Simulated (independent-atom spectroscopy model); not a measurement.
Simulated: specular X-ray reflectivity by Parratt recursion with Névot-Croce roughness and Henke factors; no beam divergence or background; θ is the grazing angle of incidence, not 2θ. Photon energy 8047.8 eV (λ = 1.5406 Å).

Question: A film of CoSi₂ lies on Si (density 2.33 g/cm³, roughness 0.29 nm). What thickness, density and surface roughness give this curve?

| θ (°) | log₁₀ R |
| --- | --- |
| 0.1 | -0.03 |
| 0.15 | -0.04 |
| 0.2 | -0.07 |
| 0.25 | -0.21 |
| 0.3 | -0.44 |
| 0.35 | -0.79 |
| 0.4 | -1.32 |
| 0.45 | -2.05 |
| 0.5 | -2.50 |
| 0.55 | -2.27 |
| 0.6 | -2.20 |
| 0.65 | -2.30 |
| 0.7 | -2.56 |
| 0.75 | -3.01 |
| 0.8 | -3.68 |
| 0.85 | -3.73 |
| 0.9 | -3.37 |
| 0.95 | -3.24 |
| 1 | -3.29 |
| 1.05 | -3.48 |
| 1.1 | -3.87 |
| 1.15 | -4.61 |
| 1.2 | -5.11 |
| 1.25 | -4.37 |
| 1.3 | -4.10 |
| 1.35 | -4.06 |
| 1.4 | -4.19 |
| 1.45 | -4.48 |
| 1.5 | -5.06 |
| 1.55 | -6.86 |
| 1.6 | -5.38 |
| 1.65 | -4.91 |
| 1.7 | -4.78 |
| 1.75 | -4.81 |
| 1.8 | -5.00 |
| 1.85 | -5.36 |
| 1.9 | -5.93 |
| 1.95 | -6.04 |
| 2 | -5.64 |
| 2.05 | -5.44 |
| 2.1 | -5.40 |
| 2.15 | -5.50 |
| 2.2 | -5.70 |
| 2.25 | -5.99 |
| 2.3 | -6.18 |
| 2.35 | -6.13 |
| 2.4 | -6.00 |
| 2.45 | -5.94 |
| 2.5 | -5.98 |
| 2.55 | -6.09 |
| 2.6 | -6.24 |
| 2.65 | -6.38 |
| 2.7 | -6.44 |
| 2.75 | -6.43 |
| 2.8 | -6.41 |
| 2.85 | -6.42 |
| 2.9 | -6.48 |
| 2.95 | -6.57 |
| 3 | -6.67 |
| 3.05 | -6.74 |

Answer: The curve was made with thickness 11.6 nm, density 4.45 g/cm³ and roughness 0.7 nm. In a fit the fringe spacing fixes the thickness, the fringe contrast, and the critical angle where the film's is the higher one, the density, and the decay at high angle the roughness. Three successive clear minima on this grid, from 1.95° to 2.7°, give λ/(2Δsin θ) ≈ 12 nm without a refraction correction.
